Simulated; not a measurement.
Polymorphs of Tb2N

Method: DFT PBE, scalar-relativistic, plane waves, PAW, and for the lanthanide a 4f-in-core norm-conserving potential. All cells share a 690 eV cutoff and Γ-centred k meshes spaced at most about 0.3 Å⁻¹ (about 0.25 or finer for metals, 2π included). No spin polarisation.

Formation energies are uncorrected and refer to the elements' standard structures at the same level (N₂ as a molecule).

Temperature and zero-point effects are left out. The comparison covers the computed candidates alone. In P-3m1, P4/mmm, I4/mmm, P6/mmm an odd number of valence electrons (the lanthanide is held trivalent, its 4f shell in the core) allows no gap without spin; another valence of the lanthanide, a larger cell or a magnetic state could open one.

Invented guesses were relaxed alike, and ends that match in structure were merged. ΔE counts from the first row. Coordination counts N atoms around Tb (those within 1.25 times the shortest such distance or 1.15 times the sum of covalent radii, 1.27 where that leaves under three; a slash parts the counts of unlike sites). The ends were matched against large subsets of the Crystallography Open Database and the Materials Project, so a missing match doesn't prove that a structure is unreported.

```
#           reached from                  type and space group  atoms  Å³/atom  coordination  ΔE (meV/atom)  gap on mesh (eV)  in databases
1      PtO2 type (P-3m1)  anti-cadmium iodide, P-3m1 (No. 164)      3     21.4          Tb 3              0              0.00      no match
2            random cell                      P4/mmm (No. 123)      3     20.2        Tb 2/4             41              0.00      no match
3  ZnCl2 type (P4_2/nmc)                    P4_2/nmc (No. 137)      6     25.6          Tb 2            124              0.00      no match
4    TmAu2 type (I4/mmm)                      I4/mmm (No. 139)      3     19.3          Tb 4            625              0.00      no match
5            random cell                      P6/mmm (No. 191)      3     19.2          Tb 6           2535              0.00      no match
```

The lowest: Space group P-3m1 (No. 164), trigonal, a = 3.504 Å, c = 6.050 Å. Tb is surrounded by 3 N at 2.42 Å, 9 Tb at 3.35–3.50 Å and 3 Tb at 3.94 Å; N is surrounded by 6 Tb at 2.42 Å. Its energy over the elements is −0.99 eV/atom. A negative formation energy is needed for stability but isn't enough: competing phases decide. An observed structure of this formula, if there is one, may be missing.

```
Tb N
1.0
     3.50430    0.00000    0.00000
    -1.75215    3.03481    0.00000
     0.00000    0.00000    6.04986
Tb N
2 1
Cartesian
  1.7521 1.0116 4.7152
  0.0000 2.0232 1.3347
  0.0000 0.0000 0.0000
```

The second: Space group P4/mmm (No. 123), tetragonal, a = 3.538 Å, c = 4.830 Å. Tb on its first site is surrounded by 4 N at 2.50 Å and 12 Tb at 3.48–3.54 Å; Tb on its second site has 2 N at 2.41 Å and 12 Tb at 3.48–3.54 Å; around N lie 6 Tb at 2.41–2.50 Å. Counting N atoms around Tb, the first has Tb 3 and the second has Tb 2/4. Shaken at random and relaxed again, row 2 came back. Cells without such a test can be saddle points. Some candidate types were left out of the draw beforehand, so a known form may be missing.

The lanthanide is trivalent by construction, without f bands, f moments or other valences. The reference runs of the other elements, and any phases without the lanthanide, used 420 eV, which shifts energies against them by under 10 meV/atom. The lanthanide's reference is the lowest of its hcp, dhcp and fcc cells.
